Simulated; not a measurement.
A starting guess for Pd:

```xyz
1
Lattice="0.0000 1.9450 1.9450 1.9450 0.0000 1.9450 1.9450 1.9450 0.0000" Properties=species:S:1:pos:R:3 pbc="T T T"
Pd     0.0000     0.0000     0.0000
```

What pressure does r²SCAN in a plane-wave PAW code find here?

2.9 GPa.

Cell and atoms are relaxed under the start's symmetry. What changes?

The volume grows by 1.5 % and the energy changes by -2 meV/atom; space group Fm-3m. Structure at the end of this first relaxation, on a 14×14×14 k-mesh:
```xyz
1
Lattice="0.0000 1.9549 1.9549 1.9549 0.0000 1.9549 1.9549 1.9549 0.0000" Properties=species:S:1:pos:R:3 pbc="T T T"
Pd     0.0000     0.0000     0.0000
```

Symmetry was held in the r²SCAN relaxation. No spin polarisation was allowed.

Potentials: the later of the program's two PAW sets.
